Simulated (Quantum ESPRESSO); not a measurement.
Field gradients of S from the PAW reconstruction of the field gradient on a scalar-relativistic PBE ground state (a modified build of Quantum ESPRESSO, JTH datasets), 20 Ha, k-mesh 6×6×6 through Γ:

```
S
1.0
    5.42387     3.13148     1.49937
   -5.42387     3.13148     1.49937
    0.00000    -6.26295     1.49937
S
6
Direct
  0.24493   0.14077   0.90934
  0.75507   0.85923   0.09066
  0.90934   0.24493   0.14077
  0.09066   0.75507   0.85923
  0.14077   0.90934   0.24493
  0.85923   0.09066   0.75507
```
Geometry: a computed entry of the Materials Project; it was not checked against measured cells. It is S in R-3; whether this form has been observed was not checked. Stability against distortions was not tested. Forces on the atoms reach 0.20 eV/Å at this level.

Vzz is the sum of three terms, each taken along its main axis: the smooth valence density, the ions (nucleus and frozen core) with the augmentation charges of all other spheres, and the all-electron minus smooth density in the atom's own sphere. The split hangs on the datasets.  Cores are frozen. Against all-electron runs on small test molecules, this scheme's |Vzz| missed by −3 % on S.

| site | smooth valence density | ions and other spheres | own sphere | Vzz (a.u.) |
|---|---|---|---|---|
| S (atoms 1, 2, 3, 4, 5, 6) | -0.012 | -0.204 | (withheld) | (withheld) |

Question: Complete the blanks.

Answer: 
- S (atoms 1, 2, 3, 4, 5, 6), own sphere: -2.563
- S (atoms 1, 2, 3, 4, 5, 6), Vzz (a.u.): -2.779
